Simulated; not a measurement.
Mg₂ZnO₃ in space group P-3m1 (No. 164; Mg on 2d, Zn on 1a, O on 2d, O on 1b) at seven volumes, the unnamed program at the LDA level (PAW), shape and atoms relaxed at each. One row is withheld.

```csv
V (Å³/atom),P (GPa),gap on the k-mesh (eV)
8.294,21.11,4.11
8.567,12.92,3.85
8.840,5.95,3.60
9.114,0.00,3.37
9.387,-5.08,3.16
9.661,-9.42,2.95
9.934,?,?
```

Problem. Fit the shown pressures and predict the withheld one.

Solution. P = (3/2)B₀(x^(7/2) − x^(5/2))[1 + (3/4)(B′ − 4)(x − 1)] with x = (V₀/V)^(2/3). Least squares on the six rows gives V₀ = 9.114 Å³/atom, B₀ = 183 GPa, B′ = 4.28. At V = 9.934, x = 0.9442 and P = -13.12 GPa. The run itself gave -13.12 GPa.

Problem. Do the same for the gap.

Solution. A parabola in y = ln(V/V₀) gives E_g = 3.37 + (-7.4)y + (4)y² eV; at y = 0.0862 that is 2.76 eV. The run gave 2.76 eV.

The first step of the workflow began from a Materials Project structure, measured or hypothetical; the Crystallography Open Database copy checked does not list it. With Mg and Zn taken as one species the cell has the higher symmetry Fm-3m, so it may be an ordered model of a mixed-site phase. Its standing as an ambient phase is unchecked. Symmetry was held in the LDA relaxation; phonons on a q-mesh show no instability.

Potentials: the later of the program's two PAW sets.
